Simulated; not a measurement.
**Is this NaTe2 stable against decomposition?**

These are results of DFT PBE, scalar-relativistic, plane waves, PAW, not measurements. All cells share a 420 eV cutoff and Γ-centred k meshes spaced at most about 0.3 Å⁻¹ (about 0.25 or finer for metals, 2π included). No spin polarisation.

The zero of energy is the elements' standard structures at the same level; no fitted shifts are applied.

All energies are static (0 K, no zero-point motion). These runs have no spin–orbit coupling, which can matter for Te. In NaTe2 P6/mmm an odd number of electrons in the primitive cell allows no gap without spin; a larger cell or a magnetic state could open one. The reference form of Te is held partly by dispersion forces, which this level lacks.

The competitors are the elements and 2 reference phases of this chemical system (from databases or known types: Na2Te, NaTe3), relaxed at the same level; other known phases may be missing.

The candidate was reached from: TbB2 type (P6/mmm).

```xyz
3
Lattice="5.6536 0.0000 0.0000 -2.8268 4.8962 0.0000 0.0000 0.0000 3.2901" Properties=species:S:1:pos:R:3 pbc="T T T"
Na    0.0000    0.0000    0.0000
Te    0.0000    3.2641    1.6451
Te    2.8268    1.6320    1.6451
```

Q: Into what would it decompose?

A: Its formation energy is -0.222 eV/atom. The lowest competing mixture at this composition is this:

```csv
phase,space group,source,share of atoms,ΔE_f (eV/atom)
Na2Te,Fm-3m (No. 225),COD,0.2000,-0.940
NaTe3,P-3c1 (No. 165),Materials Project,0.8000,-0.389
```

The mixture lies at -0.499 eV/atom, and the candidate lies 0.28 eV/atom above it. The candidate matches no cell in the subsets of the Crystallography Open Database and the Materials Project at hand. The margin is far too high for a likely synthesis.
